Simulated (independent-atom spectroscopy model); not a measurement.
V₆Si₇Ni₁₆: electron backscattering and penetration

Material: V₆Si₇Ni₁₆, density 7.099 g/cm³ (from a DFT-relaxed cell). Monte Carlo simulation with 6000 electron tracks, free-atom Dirac elastic cross sections and the Joy-Luo stopping power; no straggling, secondaries or channelling.

Input settings:

```yaml
task: "sem"
elements: ["V", "Si", "Ni"]
counts: [6, 7, 16]
density: 7.099   # g/cm^3
beam_energy: [7, 10, 20]   # keV
tilt: 30   # deg
```

Beam tilt 30° from the normal.

```
beam (keV)  backscatter coefficient  mean exit energy / beam energy  depth holding 99 % of tracks (nm)  median deposition depth (nm)  radius holding 90 % of exits (nm)
         7                     0.32                            0.69                                210                            64                                130
        10                     0.33                            0.69                                380                           120                                220
        20                     0.32                            0.69                               1200                           380                                760
```

Run: 1.2 s of CPU time on 1 thread of Intel(R) Xeon(R) Processor @ 2.60GHz (shared host), peak memory 0.87 GiB.
